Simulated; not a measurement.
A: SiC (zinc blende), a = 4.357 Å, b = 4.357 Å, c = 4.357 Å, α = 90.00°, β = 90.00°, γ = 90.00°
B: GaSb (zinc blende), a = b = c = 6.134 Å, α = β = γ = 90.00°
C: AlAs (zinc blende), a = b = c = 5.677 Å, α = β = γ = 90.00°
D: CdTe (zinc blende), a = 6.5581 Å, b = 6.5581 Å, c = 6.5581 Å, α = 90.00°, β = 90.00°, γ = 90.00°

Scan: energy against volume (even scaling of the relaxed cell, symmetry kept). One method and one kind of scan serve all of them; meshes and ranges differ. All were relaxed with their symmetry unable to fall. Spin-orbit coupling is left out. The PAW data are the program's earlier set.

Q: Rank these by bulk modulus (fitted) (highest first), as r2SCAN (plane waves to 500 eV, PAW, scalar-relativistic) gives it.

A: A (227 GPa), C (75.8 GPa), B (52.9 GPa), D (40.2 GPa)

(Under strain, the slope of the energy per volume gives the stress and its curvature an elastic modulus.)
